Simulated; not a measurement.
MnGe₂N₄:
```xyz
7
Lattice="3.0436 0.0000 0.0000 -1.5218 2.6358 0.0000 0.0000 0.0000 40.0000" Properties=species:S:1:pos:R:3 pbc="T T F"
N      0.0000     1.7572    16.5090
Ge     1.5218     0.8786    17.1266
N      1.5218     0.8786    19.0053
Mn     0.0000     0.0000    20.0000
N      0.0000     1.7572    20.9947
Ge     0.0000     1.7572    22.8734
N      1.5218     0.8786    23.4910
```
The run is spin-polarised; directions of the spins, atom by atom: 0 0 0 ↑ 0 0 0.
The layer is periodic in x and y and isolated along z.

Relaxed with PBE.

Question: Tabulate the total density of states from plane-wave PAW PBE.

Answer: States/eV per cell of 7 atoms, means over 0.25 eV bins, energy of the bin centre from the valence-band maximum.

```tsv
E (eV)	total
-7.85	0.85
-7.60	0.89
-7.35	1.35
-7.10	1.49
-6.85	0.68
-6.60	0.86
-6.35	1.39
-6.10	1.91
-5.85	2.28
-5.60	2.20
-5.35	3.32
-5.10	3.55
-4.85	3.68
-4.60	4.73
-4.35	4.56
-4.10	4.83
-3.85	3.83
-3.60	4.33
-3.35	3.50
-3.10	3.74
-2.85	4.42
-2.60	6.02
-2.35	4.85
-2.10	3.06
-1.85	5.11
-1.60	5.53
-1.35	4.48
-1.10	3.36
-0.85	2.76
-0.60	1.82
-0.35	1.49
-0.10	2.30
0.15	0.00
0.40	0.00
0.65	0.19
0.90	0.96
1.15	2.66
1.40	0.55
1.65	0.98
1.90	8.59
2.15	2.65
2.40	1.12
2.65	1.45
2.90	1.98
3.15	2.10
3.40	3.07
3.65	2.48
3.90	2.70
4.15	2.81
4.40	1.95
4.65	1.64
4.90	1.30
5.15	1.31
5.40	2.18
```

Space group P-3m1 (MA2Z4 (octahedral core, outer Z over the far inner Z)-type). The layer was typed in or built on a layer type; whether it exists free-standing was not checked. The cell was relaxed with PBE under the symmetry of its start; whether a distortion lowers the energy is not shown. Spin order of the final state: ferromagnetic. This is not the ground state: a collinear antiferromagnetic order in a doubled cell came out slightly lower in energy at the same geometry, with a wider gap. No Hubbard U is applied. Spin–orbit coupling is left out wherever it is not named.

Potentials: the later of the program's two PAW sets.
